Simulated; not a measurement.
NaTl₂MoF₆ in space group Fm-3m (No. 225; Na on 4b, Tl on 8c, Mo on 4a, F on 24e) at seven volumes, r²SCAN in a plane-wave PAW code, atoms relaxed at each in a fixed cubic cell. One row is withheld.

```json
[
 {"V (Å³/atom)": "14.474", "P (GPa)": "6.21", "gap on the k-mesh (eV)": "1.83"},
 {"V (Å³/atom)": "14.951", "P (GPa)": "3.72", "gap on the k-mesh (eV)": "1.80"},
 {"V (Å³/atom)": "15.428", "P (GPa)": "1.68", "gap on the k-mesh (eV)": "1.76"},
 {"V (Å³/atom)": "15.906", "P (GPa)": "0.01", "gap on the k-mesh (eV)": "1.72"},
 {"V (Å³/atom)": "16.383", "P (GPa)": "?", "gap on the k-mesh (eV)": "?"},
 {"V (Å³/atom)": "16.860", "P (GPa)": "-2.45", "gap on the k-mesh (eV)": "1.63"},
 {"V (Å³/atom)": "17.337", "P (GPa)": "-3.34", "gap on the k-mesh (eV)": "1.57"}
]
```

Fit the shown pressures and predict the withheld one.

P = (3/2)B₀(x^(7/2) − x^(5/2))[1 + (3/4)(B′ − 4)(x − 1)] with x = (V₀/V)^(2/3). Least squares on the six rows gives V₀ = 15.910 Å³/atom, B₀ = 49.9 GPa, B′ = 5.80. At V = 16.383, x = 0.9807 and P = -1.34 GPa. The run itself gave -1.35 GPa.

Do the same for the gap.

A parabola in y = ln(V/V₀) gives E_g = 1.72 + (-1.5)y + (-3)y² eV; at y = 0.0293 that is 1.67 eV. The run gave 1.67 eV.

The first step of the workflow began from a Materials Project structure, measured or hypothetical; the Crystallography Open Database files this formula in space group No. 225, but the cells were not matched. Its standing as an ambient phase is unchecked. The cell was relaxed with r²SCAN under the symmetry of its start; its stability against distortions is not shown here. Spin order of the final state: ferromagnetic, chosen from 3 collinear starts compared on coarse meshes (ties went to the first, and starts can fall back to one state), not a proven ground state. Other orbital occupations within this spin state were not tried. No Hubbard U is applied. Scalar-relativistic: spin–orbit coupling is off unless named, which matters more the heavier the elements.

Potentials: the later of the program's two PAW sets.
